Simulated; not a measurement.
# Is this Co3Ru stable against decomposition?

These are results of DFT PBE, scalar-relativistic, plane waves, PAW, not measurements. Settings: cutoff 420 eV, Γ-centred meshes spaced at most about 0.3 Å⁻¹, and about 0.25 Å⁻¹ or finer for metals (2π included), Gaussian smearing. Spin is collinear.

Energies over the elements count from the elements' standard structures at the same level, with no fitted energy shifts.

Temperature and zero-point effects are left out. The magnetic state reached may not be the lowest.

The competitors are the elements and 1 reference phase of this chemical system (from databases or known types: CoRu), relaxed at the same level; other known phases may be missing.

The candidate was reached from: Co and Ru ordered on fcc sites.

```cif
data_structure
_symmetry_space_group_name_H-M 'P4/mmm'
_symmetry_Int_Tables_number 123
_cell_length_a 2.5739
_cell_length_b 2.5739
_cell_length_c 7.0116
_cell_angle_alpha 90.000
_cell_angle_beta 90.000
_cell_angle_gamma 90.000
_cell_volume 46.45
loop_
_atom_site_label
_atom_site_type_symbol
_atom_site_symmetry_multiplicity
_atom_site_Wyckoff_symbol
_atom_site_fract_x
_atom_site_fract_y
_atom_site_fract_z
_atom_site_occupancy
Co1 Co 2 g 0.00000 0.00000 0.76186 1
Co2 Co 1 c 0.50000 0.50000 0.00000 1
Ru1 Ru 1 d 0.50000 0.50000 0.50000 1
```

**Question.** Is it stable, and against what?

**Answer.** Not stable. Its formation energy is 0.127 eV/atom. The lowest competing mixture at this composition is this:

```json
{"phase": "Co", "space group": "-", "source": "element", "share of atoms": "0.7500", "ΔE_f (eV/atom)": "-0.0005"}
{"phase": "Ru", "space group": "-", "source": "element", "share of atoms": "0.2500", "ΔE_f (eV/atom)": "0.000"}
```

The lowest database cell of Co (-0.0005) lies slightly below the reference, hence the non-zero entry.

The mixture lies at 0.000 eV/atom, and the candidate lies 127 meV/atom above it. The candidate matches no cell in the subsets of the Crystallography Open Database and the Materials Project at hand. It is metastable at best. Whether it is a true minimum wasn't tested by phonons. It carries parallel moments up to 1.5 μB.
